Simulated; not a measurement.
BP:
```xyz
2
Lattice="2.6908 0.0000 0.0000 0.0000 2.6908 0.0000 0.0000 0.0000 2.6908" Properties=species:S:1:pos:R:3 pbc="T T T"
B      0.0000     0.0000     0.0000
P      1.3454     1.3454     1.3454
```

Relaxed with PBEsol. Special points in fractions of this cell's reciprocal vectors: Γ (0.000, 0.000, 0.000); X (0.000, 0.500, 0.000); M (0.500, 0.500, 0.000); R (0.500, 0.500, 0.500).

Task: List the band energies nearest the Fermi level at these points for plane-wave PAW PBEsol.

Result: In eV from the Fermi level; about four levels below and three above (degenerate sets whole), none deeper than 8.9 eV; … stands for higher levels left out; points with the same levels are listed once.

| k | below | above |
|---|---|---|
| Γ | -1.13 -1.13 -1.13 | 2.54 4.20 4.20 |
| X | – | 2.89 2.89 3.52 3.52 |
| M | -8.34 -8.34 -6.14 | 5.23 5.71 … |
| R | -3.90 -3.90 -3.90 -3.26 -3.26 -3.26 | … |

Space group Pm-3m (CsCl type). The start of the workflow was typed in or built on a structure type; neither database checked (COD, Materials Project) lists it. It is not the phase usual at ambient conditions (space group No. 216). The PBEsol relaxation kept the symmetry of its start. At this level the phase is dynamically unstable (imaginary phonons). The volume moved by 16 % from the start of the relaxation. Its formation energy is positive at this level, so the cell may be metastable or incomplete.

Potentials: the earlier of the program's two PAW sets. The files were generated under PBE; for other functionals the program regenerates the frozen cores, and for LDA and PBEsol the local potential too.
